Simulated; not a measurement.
From formation energies to a reaction energy: Mo3W

The calculation used an electronic-structure code, DFT PBE, scalar-relativistic, plane waves, PAW. Settings: cutoff 420 eV, Γ-centred meshes spaced at most about 0.3 Å⁻¹, and about 0.25 Å⁻¹ or finer for metals (2π included), Gaussian smearing. No spin polarisation.

Formation energies are uncorrected and refer to the elements' standard structures at the same level.

All energies are static (0 K, no zero-point motion). These runs have no spin–orbit coupling, which can matter for W.

A trial structure of Mo3W (reached from: Y3Er type (P6_3/mmc); relaxed: space group P6_3/mmc (No. 194), a = 5.522 Å, c = 4.913 Å) has a formation energy of 0.456 eV/atom. At its composition the lowest mixture among the elements and 1 reference phase computed alike (others may be missing) consists of these:

| phase | source | ΔE_f (eV/atom) |
| --- | --- | --- |
| Mo (solid) | element | 0.000 |
| MoW (Cmmm) | Materials Project | -0.002 |

Q: Write the balanced decomposition and find its energy per atom, per formula unit and per mole of formula units.

A: Balancing Mo and W gives Mo3W → 2 Mo + MoW. The left side holds 4 atoms, and the products take 2/4 (Mo) and 2/4 (MoW) of them. The mixture therefore lies at 2/4 × (0.000) + 2/4 × (-0.002) = -0.001 eV/atom. The reaction energy is -0.001 − (0.456) = -0.457 eV/atom. Times 4 atoms that is -1.828 eV per Mo3W, and times 96.485 it is -176 kJ per mole of Mo3W. Decomposition is downhill, so the trial structure is unstable against this mixture.
